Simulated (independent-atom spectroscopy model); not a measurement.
**X-ray reflectivity of Ir / SiO₂**

Simulated: specular X-ray reflectivity by Parratt recursion with Névot-Croce roughness and Henke factors; no beam divergence or background; θ is the grazing angle of incidence, not 2θ. Photon energy 8047.8 eV; layers from the top.

| layer | density (g/cm³) | thickness (nm) | roughness of its top (nm) |
| --- | --- | --- | --- |
| Ir | 19.9 | 28 | 0.83 |
| SiO₂ | 2.2 | substrate | 0.9 |

```
θ (°)  log₁₀ R
 0.09    -0.01
 0.13    -0.02
 0.17    -0.03
 0.21    -0.04
 0.25    -0.04
 0.29    -0.05
 0.33    -0.07
 0.37    -0.08
 0.41    -0.10
 0.45    -0.12
 0.49    -0.16
 0.53    -0.23
 0.57    -0.48
 0.61    -0.76
 0.65    -1.20
 0.69    -1.17
 0.73    -1.74
 0.77    -1.56
 0.81    -1.75
 0.85    -2.34
 0.89    -1.95
 0.93    -2.17
 0.97    -2.86
 1.01    -2.40
 1.05    -2.47
 1.09    -3.19
 1.13    -2.97
 1.17    -2.78
 1.21    -3.24
 1.25    -3.71
 1.29    -3.21
 1.33    -3.34
 1.37    -4.09
 1.41    -3.86
 1.45    -3.63
 1.49    -4.00
 1.53    -4.69
 1.57    -4.16
 1.61    -4.14
 1.65    -4.70
 1.69    -4.99
 1.73    -4.57
 1.77    -4.71
 1.81    -5.41
 1.85    -5.30
 1.89    -5.04
 1.93    -5.32
 1.97    -6.03
 2.01    -5.69
 2.05    -5.57
 2.09    -5.96
 2.13    -6.54
 2.17    -6.15
 2.21    -6.15
 2.25    -6.63
 2.29    -7.00
 2.33    -6.66
 2.37    -6.75
 2.41    -7.29
 2.45    -7.48
```

The reflectivity stays below one half from 0.57° on. Away from its ends the grid shows 13 minima deeper than 0.02 in log₁₀ R, and log₁₀ R is -7.5 at 2.45°. Above the critical angle this step would barely resolve the fastest fringes.
